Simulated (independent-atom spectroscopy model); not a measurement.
# P₄S₃: microprobe k-ratios

Material: P₄S₃, density 1.94 g/cm³ (from a DFT-relaxed cell). k-ratios are calculated against notional pure-element standards by Monte Carlo with 8000 tracks; absorption is included, secondary fluorescence is not, and H to Be give no line.

Beam 20 keV at normal incidence, take-off angle 40°.

| line | mass share (%) | k-ratio | k / mass fraction | escaping fraction | mean depth (nm) |
| --- | --- | --- | --- | --- | --- |
| P Kα | 56.3 | 0.549 | 0.98 | 0.86 | 1500 |
| S Kα | 43.7 | 0.293 | 0.67 | 0.59 | 1500 |

Run: 0.99 s of CPU time on 1 thread of Intel(R) Xeon(R) Processor @ 2.60GHz (shared host), peak memory 0.87 GiB. The time includes the standards where they had not yet been cached.
